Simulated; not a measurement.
Crystals of one structure type (rock salt) and one family of elements, relaxed and computed with plane-wave PAW r²SCAN; HSE06 gaps on those cells.

```csv
crystal,gap (eV),HSE06 gap (eV)
BeS,1.33,1.73
BaTe,2.00,2.35
CaSe,2.52,3.00
BaS,2.58,3.14
MgS,3.46,3.80
SrO,3.80,4.79
CaO,4.20,?
```

Fit a straight line to E_g(HSE06) against E_g and predict the withheld value.

Least squares on the 6 shown rows: E_g(HSE06) = 1.160 × E_g + (0.102), with a scatter of 0.18. For CaO this gives 4.97. The run itself gave 5.31, a miss of 0.34.

Typed or built starts, not in the databases checked: BeS, rock salt. All cells were relaxed under the symmetry of their starts (and spin orders); stability against distortions was not tested throughout. Scalar-relativistic: spin–orbit coupling is off unless named, which matters more the heavier the elements.

Potentials: the later of the program's two PAW sets.
